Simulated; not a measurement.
Relaxed candidate structures of TiTe₂:

A. P-3m1 (No. 164), hP3, CdI2 type; a = 3.697 Å, b = 3.697 Å, c = 6.384 Å, α = 90.00°, β = 90.00°, γ = 120.00°; Ti 1a (0.000, 0.000, 0.000); Te 2d (0.333, 0.667, 0.271)

B. P6₃/mmc (No. 194), hP6; a = b = 3.6766 Å, c = 14.5105 Å, α = β = 90.00°, γ = 120.00°; Te 4f (0.333, 0.667, 0.121); Ti 2a (0.000, 0.000, 0.000)

C. R-3m, hexagonal axes (No. 166), hR3; a = b = 3.6666 Å, c = 20.1761 Å, α = β = 90.00°, γ = 120.00°; Te 6c (0.000, 0.000, 0.254); Ti 3b (0.000, 0.000, 0.500)

Question: Rank these by energy per atom (lowest first), as PBE-D3(BJ) (plane waves to 420 eV, PAW, scalar-relativistic) gives it.

Answer: A (reference, the lowest among the structures calculated here), C (+0.03 eV/atom), B (+0.06 eV/atom)

Each run could gain symmetry but not lose that of its start, so entries can be saddle points. From databases, or of a type measured for this composition: P-3m1, hP3, CdI2 type; the others are generated cells (placed on structure types, drawn at random, substituted or restacked) that were not matched to a known phase here. Static energies at zero pressure. The runs use different k-meshes, so differences are rounded accordingly. No spin polarisation in the result.
